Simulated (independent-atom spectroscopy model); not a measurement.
**X-ray reflectivity of ZrO₂ / HfO₂ / MgO**

Calculated: specular X-ray reflectivity by Parratt recursion with Névot-Croce roughness and Henke factors; no beam divergence or background; θ is the grazing angle of incidence, not 2θ. Photon energy 8047.8 eV; layers from the top.

```csv
layer,density (g/cm³),thickness (nm),roughness of its top (nm)
ZrO₂,5.25,6.56,0.18
HfO₂,9.26,6.35,0.58
MgO,3.58,substrate,0.96
```

(θ (°), log₁₀ R): (0.100, -0.01), (0.150, -0.02), (0.200, -0.03), (0.250, -0.04), (0.300, -0.10), (0.350, -0.25), (0.400, -0.60), (0.450, -1.36), (0.500, -2.21), (0.550, -1.75), (0.600, -1.67), (0.650, -1.83), (0.700, -2.15), (0.750, -2.56), (0.800, -2.75), (0.850, -2.69), (0.900, -2.70), (0.950, -2.87), (1.000, -3.24), (1.050, -3.93), (1.100, -4.16), (1.150, -3.61), (1.200, -3.39), (1.250, -3.36), (1.300, -3.43), (1.350, -3.56), (1.400, -3.68), (1.450, -3.77), (1.500, -3.83), (1.550, -3.92), (1.600, -4.07), (1.650, -4.26), (1.700, -4.44), (1.750, -4.50), (1.800, -4.44), (1.850, -4.38), (1.900, -4.34), (1.950, -4.35), (2.000, -4.39), (2.050, -4.45), (2.100, -4.51), (2.150, -4.59), (2.200, -4.67), (2.250, -4.76), (2.300, -4.85), (2.350, -4.92), (2.400, -4.96), (2.450, -4.98), (2.500, -4.99), (2.550, -5.00), (2.600, -5.02), (2.650, -5.04), (2.700, -5.08), (2.750, -5.12), (2.800, -5.18), (2.850, -5.23), (2.900, -5.29), (2.950, -5.34), (3.000, -5.38), (3.050, -5.42)

The reflectivity stays below one half from 0.4° on. Away from its ends the grid shows 4 minima deeper than 0.02 in log₁₀ R, and log₁₀ R is -5.4 at 3.05°.
